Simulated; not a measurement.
**Pressure gauges and gaskets: equation-of-state parameters at work**

Bulk modulus and its pressure derivative give the pressure that a small compression needs; a soft, simple solid makes a sensitive pressure gauge, a stiff one a good anvil or seat.

fcc Au serves as the reference. Hydrostatic compression by 5 % of the volume (V₀/V = 1.0526), no change of phase.

Levels of theory: B₀, B₀′: PBEsol, Birch–Murnaghan fit of energy against volume; volume per atom: PBEsol, relaxed cell.

Definitions used: linear estimate = B₀ × compression; P = (B₀/B₀′)[(V₀/V)^B₀′ − 1]; modulus under load = B₀ + B₀′P; relative pressure = P/P_ref.

```
crystal             B₀ (GPa)  B₀′  V (Å³/atom)  linear estimate (GPa)  Murnaghan pressure (GPa)  modulus there (GPa)  pressure (relative)
------------------  --------  ---  -----------  ---------------------  ------------------------  -------------------  -------------------
fcc Au, reference        174  5.8        17.00                    8.7                     10.39                  234                 1.00
InTe (rock salt)        48.4  4.8        29.18                    2.4                     2.813                 61.9                 0.27
BaSn2 (P-3m1, hP3)      35.9  4.0        34.34                    1.8                     2.043                 44.1                0.197
ScAs (rock salt)        92.6  3.9        19.80                    4.6                     5.255                  113                 0.51
```

Runs started from generated or typed cells of the structure named: fcc Au. Whether these are the forms stable at ambient conditions was not checked: InTe (rock salt); BaSn2 (P-3m1, hP3); ScAs (rock salt). Spin–orbit coupling is left out unless named.

Arithmetic for ScAs (rock salt):

linear estimate: 92.6 × 5/100 = 4.6 GPa; P = (92.6/3.9) × (1.0526^3.9 − 1) = 5.255 GPa; modulus there: 92.6 + 3.9 × 5.255 = 113 GPa; relative pressure: 5.255/10.39 = 0.51.

In order of relative pressure, highest first: fcc Au (1.00 ± 0.051), ScAs (rock salt) (0.51 ± 0.026), InTe (rock salt) (0.27 ± 0.014), BaSn2 (P-3m1, hP3) (0.197 ± 0.010). The ± follows from allowances picked for this note (B₀ 5 %, B₀′ 0.4), carried to first order and added in quadrature, each row's own inputs moving alone; ≈ joins neighbours closer than their two ± added in quadrature.

B₀′ is the least certain number of such a fit, often by half a unit. Where several phases of a formula are at hand, those over 0.1 eV/atom above the lowest were not drawn (by r²SCAN where it compared them, else by the largest value; a layered or molecular lowest phase counts only with a dispersion term); other phases could lie lower still. Values belong to the structures named, which need not be the stable ones; other polymorphs differ. Rows were sampled with a lean to familiar crystals, related or not, whatever their agreement with measurement; tables with many equal figures were not kept. Limits of the draw: no layered crystals, B₀′ of 2 to 8; no unfamiliar magnets, and cubic perovskites only if shown or known to be stable. As a rule kept out of such tables: 4f compounds, open-shell compounds run without a Hubbard term, cells found unstable in the tests at hand, cells close to a higher symmetry, and runs set to a pressure or over 12 % in volume from the crystal's fullest run.
